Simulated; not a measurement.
**From formation energies to a reaction energy: Ti3Ge2**

Method: DFT PBE, scalar-relativistic, plane waves, PAW. All cells share a 420 eV cutoff and Γ-centred k meshes spaced at most about 0.3 Å⁻¹ (about 0.25 or finer for metals, 2π included). No spin polarisation.

Energies over the elements count from the elements' standard structures at the same level, with no fitted energy shifts.

These are static total energies at zero pressure.

A trial structure of Ti3Ge2 (reached from: Al3Cu2 type (P-3m1); relaxed: space group P-3m1 (No. 164), a = 4.445 Å, c = 5.271 Å) has a formation energy of -0.359 eV/atom. At its composition the lowest mixture among the elements and 6 reference phases computed alike (others may be missing) consists of these:

| phase | source | ΔE_f (eV/atom) |
| --- | --- | --- |
| Ti5Ge4 (Pnma) | Materials Project | -0.692 |
| Ti5Ge3 (P6_3/mcm) | COD | -0.701 |

Q: Write the balanced decomposition and find its energy per atom, per formula unit and per mole of formula units.

A: Balancing Ti and Ge gives 5 Ti3Ge2 → Ti5Ge4 + 2 Ti5Ge3. The left side holds 25 atoms, and the products take 9/25 (Ti5Ge4) and 16/25 (Ti5Ge3) of them. The mixture therefore lies at 9/25 × (-0.692) + 16/25 × (-0.701) = -0.698 eV/atom. The reaction energy is -0.698 − (-0.359) = -0.339 eV/atom. Times 5 atoms that is -1.695 eV per Ti3Ge2, and times 96.485 it is -164 kJ per mole of Ti3Ge2. Decomposition is downhill, so the trial structure is unstable against this mixture.
